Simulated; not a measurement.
hypothetical YbSi2 (fluorite)

Space group Fm-3m (No. 225); a = b = c = 6.4315 Å, α = β = γ = 90.00°

| atom | site | symmetry | x | y | z |
|---|---|---|---|---|---|
| Yb | 4a | m-3m | 0.0000 | 0.0000 | 0.0000 |
| Si | 8c | -43m | 0.2500 | 0.2500 | 0.2500 |
(The calculation used a cell of 3 atoms; values per cell refer to that cell.)

The cubic crystal is stretched along [001] and shrunk across it; the ratio is the stretch along the axis over the stretch across it, 1 for the crystal above. The volume and the fractional atomic positions are held.

The numbers are results of r2SCAN (plane waves to 500 eV, PAW, scalar-relativistic), not measurements. E is the zero-smearing estimate. Meshes differ from point to point; differences under 0.01 eV/atom mean nothing. k meshes: 13×13×13, 14×14×14. YbSi2 is run without spin polarisation. YbSi2 was placed on the fluorite prototype; in this space group it isn't among the measured cells at hand, so it is a hypothetical phase, unless it forms under other conditions. YbSi2 was relaxed with its symmetry unable to fall. The f-shell state is unchecked: a lower one may exist. ΔE is measured from the cubic cell at ratio 1.

### Question
Give the computed ΔE (eV/atom) at ratio = 0.660, 0.707, 0.763, 0.797, 0.866, 1.003.

### Answer
```tsv
ratio	ΔE (eV/atom)
0.660	-0.16
0.707	-0.11
0.763	-0.06
0.797	-0.04
0.866	-0.01
1.003	0.00
```

(Under strain, the slope of the energy per volume gives the stress and its curvature an elastic modulus.)
